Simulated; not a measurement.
An input:

Input:
```yaml
crystal:
  lattice:
    - [3.1255397886, 0.0, 0.0]
    - [-1.5627698943, 2.7067968574, 0.0]
    - [0.0, 0.0, 13.8730975434]
  atoms:
    - { symbol: In, position: [0.3333333333, 0.6666666667, 0.75] }
    - { symbol: In, position: [0.6666666667, 0.3333333333, 0.25] }
    - { symbol: Mo, position: [0.3333333333, 0.6666666667, 0.0799556561] }
    - { symbol: Mo, position: [0.6666666667, 0.3333333333, 0.5799556561] }
    - { symbol: Mo, position: [0.6666666667, 0.3333333333, 0.9200443439] }
    - { symbol: Mo, position: [0.3333333333, 0.6666666667, 0.4200443439] }
    - { symbol: C, position: [0.0, 0.0, 0.0] }
    - { symbol: C, position: [0.0, 0.0, 0.5] }
kpoints:
  mp_grid: { grid: [15, 15, 3] }
hamiltonian:
  xc: r2scan
  pseudopotentials: { paw: { folder: ./paw }, kind: paw }
scf:
  occupations: { method: gaussian, width: 0.05 }
relax:
  f_tol: 0.002
  max_steps: 60
  cell: { stress_tol: 0.015 }
output: { eigenvalues: true }
```

Task: How many symmetry operations and irreducible k-points will the run report?

Result: 24 operations, 54 of 675 k-points.

Task: With a cutoff of 500 eV, how many plane waves at Γ?

Result: 2991.

It took around 5 core-minutes (rough) on shared server cores.

Space group P6_3/mmc. The start of the workflow was typed in or built on a structure type; neither database checked (COD, Materials Project) lists it. Its standing as an ambient phase is unchecked. The r²SCAN relaxation kept the symmetry of its start; whether a distortion lowers the energy is not shown. No spin polarisation was allowed.

Potentials: the earlier of the program's two PAW sets. The files were generated under PBE; for other functionals the program regenerates the frozen cores, and for LDA and PBEsol the local potential too.

The program is a plane-wave DFT code.
